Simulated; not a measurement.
**GdMg3: computed property card**

GdMg3:
```cif
data_GdMg3
_chemical_formula_sum 'Gd1 Mg3'
_space_group_name_H-M_alt 'P 1'
_space_group_IT_number 1
_cell_length_a 5.18696
_cell_length_b 5.18696
_cell_length_c 5.18696
_cell_angle_alpha 60.000
_cell_angle_beta 60.000
_cell_angle_gamma 60.000
loop_
_space_group_symop_operation_xyz
  'x, y, z'
loop_
_atom_site_label
_atom_site_type_symbol
_atom_site_fract_x
_atom_site_fract_y
_atom_site_fract_z
_atom_site_occupancy
Gd1 Gd 0.00000 0.00000 0.00000 1
Mg1 Mg 0.50000 0.50000 0.50000 1
Mg2 Mg 0.25000 0.25000 0.25000 1
Mg3 Mg 0.75000 0.75000 0.75000 1
```
Starting moments (μB, in the order of the atoms Gd Mg Mg Mg): 7.6 0.0 0.0 0.0.

Space group Fm-3m (No. 225); conventional cell a = b = c = 7.335 Å, α = β = γ = 90.00°.

Method: the unnamed program at the r²SCAN level (PAW). Geometry: relaxed at this level of theory. Other levels are named where they apply.

Cell and energy:

- Volume per atom = 24.67 Å³
- Density = 3.87 g/cm³
- Formation energy from the elements (no fitted shifts) = -0.078 eV/atom

Electronic structure:

- Electronic character = metallic (no gap)
- Density of states at the Fermi level = 0.46 states/eV per atom (mean over ±0.08 eV)

Magnetism:

* **Magnetic order**: ferromagnetic
* **Net moment**: 1.86 μB per atom

Mechanics:

- Bulk modulus (Birch–Murnaghan fit) = 41.5 GPa
- Pressure derivative B′ = 3.6

Charges:

- Bader charges = Gd +0.53, Mg at (1/2, 1/2, 1/2) +1.07, the other two Mg -0.80 e. In a metal the density between the atoms is flat, and the basins divide it very unevenly here (11.68 Å³ for the first Mg, 29.44 Å³ for each of the others), so these are not ionic charges

The workflow started from an entry of the Crystallography Open Database (COD). Its standing as an ambient phase is unchecked. The r²SCAN relaxation kept the symmetry of its start; whether a distortion lowers the energy is not shown. The final state is ferromagnetic, the only order run, not a proven ground state. The cell computed holds one magnetic atom, so no antiferromagnetic order was within reach. The 4f shell is in the valence, and the state reached may lie above the lowest one. Other orbital occupations within this spin state were not tried. No Hubbard U is applied. The references are the lowest solids computed at this level, not always the standard phases. Scalar-relativistic: spin–orbit coupling is off unless named, which matters more the heavier the elements.

Potentials: the later of the program's two PAW sets.
